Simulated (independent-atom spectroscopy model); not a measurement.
# Microprobe k-ratios of SrPd₂

Material: SrPd₂, density 8.326 g/cm³ (from a cell in the Crystallography Open Database). Simulated microprobe data: single-scattering Monte Carlo (8000 tracks, Dirac elastic cross sections, Joy-Luo stopping), k-ratios against notional pure-element standards, absorption on the way out, no fluorescence or Coster-Kronig feeding. H to Be give no line.

Input settings:

```yaml
task: "epma"
elements: ["Sr", "Pd"]
counts: [1, 2]
density: 8.326   # g/cm^3
beam_energy: 10.0   # keV
take_off_angle: 40   # deg
```

Beam 10 keV at normal incidence, take-off angle 40°.

```csv
line,mass share (%),k-ratio,k / mass fraction,escaping fraction,mean depth (nm)
Sr Lα,29.2,0.277,0.95,0.83,100
Pd Lα,70.8,0.671,0.95,0.90,95
```

Run: 0.46 s of CPU time on 1 thread of Intel(R) Xeon(R) Processor @ 2.60GHz (shared host), peak memory 0.87 GiB. The time includes the standards where they had not yet been cached.
